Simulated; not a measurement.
Given:

BeSe (zinc blende), conventional cell a = 5.162 Å, b = 5.162 Å, c = 5.162 Å, α = 90.00°, β = 90.00°, γ = 90.00°. The calculation uses the primitive cell of 2 atoms, to which meshes and values per cell refer.

This relaxed cell (volume V₀) is scaled evenly in all directions, its shape held. Symmetry pins the atoms to their sites.

These are r2SCAN (plane waves to 500 eV, PAW, scalar-relativistic) values and carry that method's errors. k mesh 11×11×11 (Γ-centred), Fermi-Dirac smearing 0.05 eV. E stands for the smeared free energy. Compression counts positive. BeSe was relaxed with its symmetry unable to fall. The zero of ΔE is the relaxed starting cell.

The scan covers V/V₀ from 0.840 to 1.160 in 11 points.

Question: What is ΔE at V/V₀ = 0.840?

Answer: 145.0 meV/atom.

Question: What pressure does the cell carry at V/V₀ = 0.840?

Answer: 19.4 GPa.

Question: What is ΔE at V/V₀ = 1.160?

Answer: 85.8 meV/atom.

(A scan under strain: stresses follow from slopes of the energy per volume, elastic moduli from its curvatures.)
